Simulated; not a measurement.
BN:
```
CELL_PARAMETERS angstrom
      0.00000     1.80440     1.80440
      1.80440     0.00000     1.80440
      1.80440     1.80440     0.00000
ATOMIC_POSITIONS crystal
  B  0.00000 0.00000 0.00000
  N  0.25000 0.25000 0.25000
```

Relaxed with r²SCAN.

### Question
Give charges and volumes of the independent atoms from Bader basins, r²SCAN (plane waves, PAW).

### Answer


```tsv
atom	Bader charge (e)	Bader volume (Å³)
B1	+2.25	1.5
N2	-2.25	10.3
```

Space group F-43m (zinc blende). Symmetry was held in the r²SCAN relaxation; phonons on a q-mesh show no instability.

Potentials: the earlier of the program's two PAW sets. The files were generated under PBE; for other functionals the program regenerates the frozen cores, and for LDA and PBEsol the local potential too.
